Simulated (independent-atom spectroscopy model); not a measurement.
## Electron backscattering and penetration of YbZnPt

Material: YbZnPt, density 12.242 g/cm³ (from a DFT-relaxed cell). Monte Carlo simulation with 6000 electron tracks, free-atom Dirac elastic cross sections and the Joy-Luo stopping power; no straggling, secondaries or channelling.

Beam tilt 0° from the normal.

| beam (keV) | backscatter coefficient | mean exit energy / beam energy | depth holding 99 % of tracks (nm) | median deposition depth (nm) | radius holding 90 % of exits (nm) |
| --- | --- | --- | --- | --- | --- |
| 3 | 0.43 | 0.73 | 51 | 14 | 22 |
| 5 | 0.42 | 0.74 | 110 | 29 | 50 |
| 25 | 0.44 | 0.76 | 1100 | 330 | 600 |

Run: 0.99 s of CPU time on 1 thread of Intel(R) Xeon(R) Processor @ 2.60GHz (shared host), peak memory 0.87 GiB.
